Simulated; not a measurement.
## How far is this La4TaRh from the hull?

Theory: DFT PBE, scalar-relativistic, plane waves, PAW. Settings: cutoff 420 eV, Γ-centred meshes spaced at most about 0.3 Å⁻¹, and about 0.25 Å⁻¹ or finer for metals (2π included), Gaussian smearing. No spin polarisation.

The zero of energy is the elements' standard structures at the same level; no fitted shifts are applied.

These are static total energies at zero pressure. Spin–orbit coupling, which can matter for Ta, is left out.

The competitors are the elements and 8 reference phases of this chemical system (from databases or known types: La2Rh7, La4Rh3, La7Rh3, LaRh, LaRh2, LaRh3, TaRh2, TaRh3), relaxed at the same level; other known phases may be missing.

The candidate was reached from: random cell.

```
CELL_PARAMETERS angstrom
6.12149 0.00000 0.00000
0.00000 6.12149 0.00000
0.00000 0.00000 6.12149
ATOMIC_POSITIONS crystal
La 0.24975 0.24975 0.24975
La 0.75025 0.75025 0.24975
La 0.75025 0.24975 0.75025
La 0.24975 0.75025 0.75025
Ta 0.00000 0.00000 0.00000
Rh 0.50000 0.50000 0.50000
```

**Question.** Into what would it decompose?

**Answer.** Its formation energy is 0.549 eV/atom. The lowest competing mixture at this composition is this:

```tsv
phase	space group	source	share of atoms	ΔE_f (eV/atom)
La	-	element	0.2778	0.000
Ta	-	element	0.1667	-0.0011
La7Rh3	P6_3mc (No. 186)	Materials Project	0.5556	-0.530
```

The lowest database cell of Ta (-0.0011) lies slightly below the reference, hence the non-zero entry.

The mixture lies at -0.295 eV/atom, and the candidate lies 0.84 eV/atom above it. The candidate matches no cell in the subsets of the Crystallography Open Database and the Materials Project at hand. The margin is far too high for a likely synthesis.
